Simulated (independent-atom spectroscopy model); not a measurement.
# X-ray fluorescence of BaMnGe

Material: BaMnGe, density 5.485 g/cm³ (from a cell in the Crystallography Open Database). Simulated primary fluorescence of a thick homogeneous sample (Sherman equation, xraylib cascade cross sections); no secondary enhancement or detector response. Only a fixed set of main lines is modelled (Kα, Kβ; from Sc Lℓ, Lη, Lα, Lβ1-4,6,15, Lγ1-3; from Gd Mα and Mβ, which are rough), and Siegbahn partners within 80 eV are merged at their weighted mean. Lines under 1 keV or 0.3 % are left out.

Conditions: 40 keV photons, incidence 30°, take-off 60° from the surface.

```
energy (keV)  assignment  relative intensity  depth (μm)
       4.465    Ba Lα1,2                 1.3         5.0
       4.827      Ba Lβ1                0.79         6.0
       9.876    Ge Kα1,2                 2.9         9.3
      10.980    Ge Kβ1,3                0.52          12
      31.817      Ba Kα2                53.8          45
      32.194      Ba Kα1               100.0          45
      36.353    Ba Kβ1,3                31.6          49
      37.257      Ba Kβ2                 6.8          49
```

The depth is the 1/e sampling depth of each line in this geometry.

Question: How do the shares of the listed intensity compare with the atomic fractions?

Answer: Ba: 98.3 % of the intensity, 33.3 % of the atoms; Ge: 1.7 % of the intensity, 33.3 % of the atoms. Excitation, fluorescence yield and absorption in the matrix differ from line to line. No peak is listed for Mn (not excited, outside the range or under the cut).
